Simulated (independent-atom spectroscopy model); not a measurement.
Angle-resolved photoemission from 4.3 nm Sc on GaAs

Model calculation of the angle-resolved photoelectron peak ratio of a uniform film on a substrate, with effective attenuation lengths from TPP-2M inelastic mean free paths (nominal band gaps) corrected for elastic scattering by the single-scattering albedo, Dirac-Hartree-Slater cross sections, magic-angle geometry in the dipole approximation. Angles are from the surface normal. Film Sc (2.76 g/cm³) on GaAs (5.32 g/cm³), photon energy 9251.7 eV, peaks Sc 1s (film) and As 2s (substrate).

Attenuation lengths: 8.89 nm for the film peak in the film, 13.6 nm for the substrate peak in the film and 11.0 nm in the substrate.

The ratio is R = R∞·[1 − exp(−d/(L_f cos θ))]/exp(−d/(L_s cos θ)), with L_f and L_s the first two lengths and R∞ = 4.275 the ratio of the bulk signals, which holds the third.

```csv
emission angle (°),film/substrate ratio
0,2.25
10,2.29
20,2.41
30,2.63
40,3.02
45,3.31
50,3.69
55,4.22
```
